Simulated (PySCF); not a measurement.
## What different calculations give for C4H8S (SMILES C[C@H]1CCS1)

| quantity | value | level | conditions |
|---|---|---|---|
| dipole moment | 1.89 D | PBE/def2-TZVP, PySCF | [1] |
| dipole moment | 2.02 D | ωB97X/def2-TZVP, PySCF | [1] |
| highest occupied level | -5.04 eV | PBE/def2-TZVP, PySCF | [1] |
| highest occupied level | -8.65 eV | ωB97X/def2-TZVP, PySCF | [1] |
| mean static polarisability | 67.4 bohr³ | PBE/def2-TZVP, PySCF | [1] |
| mean static polarisability | 64.7 bohr³ | ωB97X/def2-TZVP, PySCF | [1] |
| orbital gap | 4.07 eV | PBE/def2-TZVP, PySCF | [1] |
| orbital gap | 10.85 eV | ωB97X/def2-TZVP, PySCF | [1] |

[1] gas phase, geometry B3LYP-D3(BJ)/def2-SVP.

Each value carries the errors of the level beside it; levels differ from row to row.
